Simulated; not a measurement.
# Calculated with an electronic-structure code: MnBr2, settings compared

Input:

```yaml
crystal:
  lattice:
    - [3.880869, 0.0, 0.0]
    - [-1.940435, 3.360934, 0.0]
    - [0.0, 0.0, 6.288634]
  atoms:
    - { symbol: Mn, position: [0.0, 0.0, 0.0] }
    - { symbol: Br, position: [0.33333, 0.66667, 0.25] }
    - { symbol: Br, position: [0.66667, 0.33333, 0.75] }
  symmetry: { tolerance: 0.0003 }
kpoints:
  mp_grid: { grid: [5, 5, 3], shift: [0, 0, 0] }
magnetization:
  spin_polarized: false
scf:
  occupations: { method: fermi_dirac }
hamiltonian:
  pseudopotentials: { kind: paw }
  xc: pbe
basis:
  ecutwfc: 420
output:
  forces: true
  stress: true
  eigenvalues: true
relax:
  max_steps: 40
  cell: {}
```

Run with:

```bash
dft run input.yaml --threads 1 --pin off --max-ram 2560MiB --backend cpu --events-out ev --progress --plain --runs-dir out
```

Origin of the cell: a database entry, scaled a little.

The smearing width isn't typed, so it takes its default of 0.1 eV.

Output of this run (shortened):

```
Warning: the atoms were moved onto the symmetric positions of the space group found under crystal.symmetry.tolerance 3.0e-4 (fractional; no operation is sought that the atoms, as they stand i […]
Pseudopotentials: kind: paw
Pseudopotential: Mn, paw, valence charge 15, recommended cutoff 420 eV (normal), Mn.paw
Pseudopotential: Br, paw, valence charge 7, recommended cutoff 420 eV (normal), Br.paw
Functional definition: PBE
  exchange = pbe_x(kappa = kappa, mu = beta*pi^2/3)
  correlation = pbe_c(beta = beta)
Crystal: 3 atoms, lattice volume = 82.025 Å³
Basis set: ecut = 420 eV, 1629 PW (Γ), exchange–correlation on 54×54×90 points (8 copies of the dense FFT grid, shifted against one another)
Bands: 19, of which v1, the nominal top of the filled ones, is band 15 counted from 1 (14 counted from 0)
Symmetry: 12 space group operations
Space group: P-3m1 (ITA 164), of the structure as read, at distance tolerance 1.3e-3 Å
[… 5 lines left out …]
Initial density: superposition of atomic densities (neutral atoms: chi_scale 0, normalization atom), corrected by the library's trained network
Functional: x = pbe(κ = 0.804, μ = 0.219515), c = pbe(β = 0.066725)
SCF iter   1: F=—  HF=-9464.823337 eV  Δρ=1.28e-3  dr2=5.07e-4
SCF iter   2: F=—  HF=-9464.824784 eV  Δρ=3.67e-3  dr2=3.21e-3
SCF iter   3: F=—  HF=-9464.824194 eV  Δρ=8.68e-4  dr2=2.06e-4
SCF iter   4: F=—  HF=-9464.824159 eV  Δρ=9.46e-5  dr2=4.91e-6
SCF iter   5: F=—  HF=-9464.824159 eV  Δρ=2.09e-5  dr2=2.33e-7
SCF iter   6: F=-9464.824159 eV  HF=-9464.824159 eV  Δρ=8.14e-6  dr2=4.92e-8
relax step   1: F+E_penalty+E_count = -9464.824159 eV  Δ(F+E_penalty+E_count) = +0.000e0 eV  max|allowed force component| = 1.650e0 eV/Å  Δτ_max = 0.0000 Å  P = -9.013 GPa  Ω = 82.025 Å³  (6 […]
relax step   2: F+E_penalty+E_count = -9465.507374 eV  Δ(F+E_penalty+E_count) = -6.832e-1 eV  max|allowed force component| = 4.585e-1 eV/Å  Δτ_max = 0.1946 Å  P = -4.339 GPa  Ω = 76.380 Å³  e […]
relax step   3: F+E_penalty+E_count = -9465.601686 eV  Δ(F+E_penalty+E_count) = -9.431e-2 eV  max|allowed force component| = 5.059e-1 eV/Å  Δτ_max = 0.0551 Å  P = +2.919 GPa  Ω = 69.230 Å³  e […]
relax step   4: F+E_penalty+E_count = -9465.635389 eV  Δ(F+E_penalty+E_count) = -3.370e-2 eV  max|allowed force component| = 4.153e-2 eV/Å  Δτ_max = 0.0384 Å  P = -0.254 GPa  Ω = 71.267 Å³  e […]
relax step   5: F+E_penalty+E_count = -9465.639323 eV  Δ(F+E_penalty+E_count) = -3.934e-3 eV  max|allowed force component| = 2.450e-2 eV/Å  Δτ_max = 0.0105 Å  P = +0.052 GPa  Ω = 71.520 Å³  e […]
relax step   6: F+E_penalty+E_count = -9465.643756 eV  Δ(F+E_penalty+E_count) = -4.433e-3 eV  max|allowed force component| = 1.742e-2 eV/Å  Δτ_max = 0.0390 Å  P = +0.302 GPa  Ω = 73.306 Å³  e […]
relax step   7: F+E_penalty+E_count = -9465.645256 eV  Δ(F+E_penalty+E_count) = -1.500e-3 eV  max|allowed force component| = 1.530e-2 eV/Å  Δτ_max = 0.0271 Å  P = +0.194 GPa  Ω = 74.953 Å³  e […]
relax step   8: F+E_penalty+E_count = -9465.645632 eV  Δ(F+E_penalty+E_count) = -3.765e-4 eV  max|allowed force component| = 3.862e-3 eV/Å  Δτ_max = 0.0182 Å  P = +0.043 GPa  Ω = 76.204 Å³  e […]
relax step   9: F+E_penalty+E_count = -9465.645625 eV  Δ(F+E_penalty+E_count) = +7.476e-6 eV  max|allowed force component| = 3.067e-4 eV/Å  Δτ_max = 0.0040 Å  P = +0.003 GPa  Ω = 76.491 Å³  e […]
relax step  10: F+E_penalty+E_count = -9465.645286 eV  Δ(F+E_penalty+E_count) = +3.385e-4 eV  max|allowed force component| = 5.437e-4 eV/Å  Δτ_max = 0.0000 Å  P = +0.021 GPa  Ω = 76.491 Å³  stress off target by 4.85e-2 GPa […]
SCF 10 converged in 8 iterations: F = -9465.645286 eV  dr2 = 1.10e-11
basis re-selected at this cell: Δ(F+E_penalty+E_count) = +3.385e-4 eV, ΔP = +0.018 GPa vs the last step (what re-selecting the basis moved, of the pressure what is left beyond the Pulay corre […]
SCF converged after 8 iterations
Free energy (F): -9465.645286 eV
Harris-Foulkes:  -9465.645286 eV  (|F-HF|=2.55e-11)
Internal energy: -9465.437913 eV  (E = F + TS)
E sigma→0 (E₀):  -9465.541600 eV
Entropy (-TS):   -0.207373 eV (-69.124 meV/atom)
Fermi energy:    6.468132 eV
--- Per-component energies (eV) ---
  E_band       = -379.863018
  E_kinetic    = 574.469793
  E_local      = -4284.792351  (includes V_loc(G=0)·N_el)
  E_nonlocal   = 386.435336
  E_hartree    = 1811.300236
  E_xc         = -641.463707
  E_vxc        = -351.265196  (∫ρ·V_xc dr)
  E_paw        = -5796.520969  (= ΣΔE_a)
  E_vpaw       = -327.311032  (= ΣTr[D̂ρ^β])
  E_aug_tail   = -0.000011  (compensation charges beyond the density's cutoff)
  E_ewald      = -1514.866239
  E_smearing   = -0.207373  (= −TS)
  Σ components = -9465.645286   (vs F -9465.645286, Δ=0.00e0)
--- Forces (eV/Å), atoms counted from 1 ---
  atom   1  Mn    -0.000000     0.000000     0.000000
  atom   2  Br     0.000000    -0.000000     0.000544
  atom   3  Br    -0.000000     0.000000    -0.000544
  max |Σ_I F_I| component: 5.78e-19 eV/Å
--- Stress (GPa, compression-positive) ---
        0.006789       0.000000       0.000000
        0.000000       0.006789       0.000000
        0.000000       0.000000       0.048474
  P = ⅓ Tr σ = 0.0207 GPa (0.207 kbar)
--- Relaxed structure (9 steps of the walk, 9 accepted, 1 SCFs on fresh bases) ---
  F+E_penalty+E_count = -9465.645286 eV   max|allowed force component| = 5.437e-4 eV/Å   (the final SCF, on the basis selected at the relaxed cell)
  cell:  # Å, volume = 76.4912 Å³
    - [3.601998, 2.679e-7, -1.326e-18]
    - [-1.800999, 3.119422, 1.326e-18]
    - [-2.149e-18, 1.241e-18, 6.807596]
  atoms:
    - { symbol: Mn, position: [0.0, 0.0, 1.839e-18] }
    - { symbol: Br, position: [0.333333, 0.666667, 0.200663] }
    - { symbol: Br, position: [0.666667, 0.333333, 0.799337] }
```

The same input was run again with these changes:

1. `hamiltonian.pseudopotentials` { kind: paw } → { kind: nc, accuracy: standard }; `scf.occupations.width` default → 0.15; `scf.n_extra_bands` default → 32
2. `scf.algorithm` default → density_mixing; `crystal.symmetry` { tolerance: 0.0003 } → { detect: false }
3. `scf.initial_density.chi_scale` default → 0.3; `scf.algorithm` default → density_mixing
4. `scf.n_extra_bands` default → 0; `scf.occupations` { method: fermi_dirac } → { method: fermi_dirac, width: 0.3 }; `scf.max_iter` default → 60

```tsv
run	end	SCF iterations	volume (Å³/atom)	max force component (eV/Å)	gap on mesh (eV)	moment (μB)	ΔE(σ→0) (meV/atom)
base	converged	73	25.50	0.001	–	–	0
1	relaxation steps ran out	288	–	–	–	–	–
2	converged	77	25.50	0.003	–	–	0.00
3	converged	87	25.49	0.001	–	–	0.00
4	input refused	0	–	–	–	–	–
```

Energies are compared only where functional, datasets, charge and starting cell are the same.

Caveats of the base run: no spin polarisation, so a magnetic state may lie lower; the k mesh is coarse if the cell is a metal; the relaxation held the start's symmetry, so the end may be a saddle point.

Run 2: the displaced walk ended near the symmetry of the start; the program displaced the start to leave a saddle point.

The base run took 12 s on 1 thread of Intel(R) Xeon(R) 6975P-C (Granite Rapids), on a shared host, peak memory 0.48 GiB, from the program's own first density.
